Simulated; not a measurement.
Fields on a plane of NaCuO2 (space group C2/m)

```yaml
crystal:
  lattice:
    - [3.19414, -1.36463, 0.00000]
    - [3.19414, 1.36463, 0.00000]
    - [-3.10738, 0.00000, 5.22237]
  atoms:
    - { symbol: Na, position: [0.00000, 0.00000, 0.50000] }
    - { symbol: Cu, position: [0.00000, 0.00000, 0.00000] }
    - { symbol: O, position: [0.56812, 0.56812, 0.22702] }
    - { symbol: O, position: [0.43188, 0.43188, 0.77298] }
```

The slice is a (-1 0 1) plane (indices of the conventional cell) through the point (0.000, 0.000, 0.000) (fractional), spanned by u = [1 -1 0] and v = [111] in vectors of this cell: u (2.73 Å) and v (6.17 Å, at 90° to u). It covers one period; positions are fractions (u, v).

Atoms on it: Na at (0.50, 0.50); Cu at (0.00, 0.00). Other atoms lie within 1 Å of the plane.

Method: r2SCAN (plane waves to 500 eV, PAW, scalar-relativistic). k mesh 13×13×7. Inside the PAW spheres the values are not all-electron values, and peaks at nuclei hang on which shells count as valence. NaCuO2 is run without spin polarisation and with no Hubbard U. NaCuO2 was relaxed with its symmetry unable to fall.

```
|xxx0550xx|
|xx036630x|
|004677640|
|678999987|
|999999999|
|999888899|
|886533568|
|763xxxx36|
|640xxxx04|
|54xxxxxx4|
|640xxxx04|
|763xxxx36|
|886533568|
|999888899|
|999999999|
|678999987|
|004677640|
|xx036630x|
|xxx0550xx|
|xxx0440xx|
```
Scale: ten equal steps from -1.00 (start of '0') to 7.84 (end of '9'), in the order '0123456789'. Values: electrostatic potential energy of an electron, from the cell's mean, in eV. The map has 9 points along u (one character each, u = 0 at the left) and 20 along v (v = 0 in the bottom row). Points within 0.8 Å of a nucleus are blanked (x), as the pseudised field means little there. Values under -1 eV are set to -1. The zero, the cell's mean, hangs on the PAW cores.

```
v \ u  0.00  0.22  0.44  0.67  0.89
-----  ----  ----  ----  ----  ----
0.90    0.6  -0.2  -0.3  -0.3   0.3
0.80   -0.9  -0.7  -0.4  -0.6  -0.9
0.70   -1.5  -1.3  -1.0  -1.1  -1.4
0.60   -1.6  -1.0   0.2  -0.4  -1.5
0.50   -1.5  -0.3   1.3   0.8  -1.2
0.40   -1.6  -1.0   0.2  -0.4  -1.5
0.30   -1.5  -1.3  -1.0  -1.1  -1.4
0.20   -0.9  -0.7  -0.4  -0.6  -0.9
0.10    0.6  -0.2  -0.3  -0.3   0.3
0.00    1.8   0.6  -0.5  -0.3   1.5
```

Values: log₁₀ of the valence density in e/Å³. The scale is logarithmic, as a density can span decades between atoms and voids.
